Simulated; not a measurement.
### Question
Ti$_{2}$N (anti-rutile, space group No. 136) is relaxed with the unnamed program at the PBE level (PAW). What lattice parameters of the conventional cell result?

### Answer
a = 4.953 Å, c = 3.033 Å.

### Question
Give the free coordinates with the occupied sites.

### Answer
In one choice of origin and axes:

```csv
atom,site,symmetry,x,y,z
Ti,4f,m.2m,0.2971,0.2971,0.0000
N,2a,m.mm,0.0000,0.0000,0.0000
```

### Question
Is it a metal or does it have a gap at this level?

### Answer
No gap at this level.

Space group P4_2/mnm (anti-rutile). The workflow started from an entry of the Crystallography Open Database (COD), which files this formula under 2 space groups. Its standing as an ambient phase is unchecked. The cell was relaxed with PBE under the symmetry of its start; its stability against distortions is not shown here. The run is not spin-polarised.

Potentials: the later of the program's two PAW sets.
